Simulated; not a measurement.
Phonons of a relaxed structure of SnTe by density-functional perturbation theory (low response-accuracy setting, no LO–TO term) at Γ and zone-boundary points with q components 0 or ½ of the primitive reciprocal vectors. Calculation: PBE (plane waves to 420 eV, PAW, scalar-relativistic). Γ-centred k-mesh 14×14×14, Fermi–Dirac smearing 0.05 eV. The values are rounded to 5 cm⁻¹; in metals and narrow-gap cells they move by 10 % and more with mesh and smearing.

```xyz
2
Lattice="0.0000 3.2048 3.2048 3.2048 0.0000 3.2048 3.2048 3.2048 0.0000" Properties=species:S:1:pos:R:3 pbc="T T T"
Sn     0.0000     0.0000     0.0000
Te     3.2048     3.2048     3.2048
```

Space group Fm-3m (No. 225), rock salt type.

```
q            wavenumbers (cm⁻¹; i marks imaginary)
-----------  -------------------------------------
Γ                                 30i (×3), 0 (×3)
L (½, 0, 0)             70 (×2), 95 (×2), 100, 115
X (½, ½, 0)               25 (×2), 35, 60 (×2), 65
```

Weak imaginary modes at Γ (30i cm⁻¹): Sn and Te move against each other, the polar instability for which SnTe is known.

Following the mode at Γ (one member of a degenerate set): The pattern moves Sn by 1.00, Te by 0.93 (largest amplitude of each element, relative to the largest of all) and lowers the symmetry to I4mm (No. 107) in a cell of 2 atoms. On relaxation it ends in I4mm (No. 107), which is very slightly lower in energy than the parent at the same k-mesh; volume +0.5 %; gap 0.05 → 0.34 eV (no spin-orbit coupling).

SnTe is modelled in the tetragonal space group I4mm (No. 107), Pearson symbol tI4. This cell is hypothetical: the known low-temperature phase is rhombohedral (R3m). Conventional cell: a = b = 4.534 Å, c = 6.438 Å, α = β = γ = 90.00°. Sn on 2a is surrounded by 6 Te at 3.085–3.353 Å (octahedral). Te on 2a is surrounded by 6 Sn at 3.085–3.353 Å (octahedral). (Neighbours: up to the widest gap in distance over summed covalent radii, below 1.35, at either atom; cation-cation and far metal-metal contacts left out.)
(The calculation used a cell of 2 atoms; values per cell refer to that cell.)

No spin polarisation in the result.
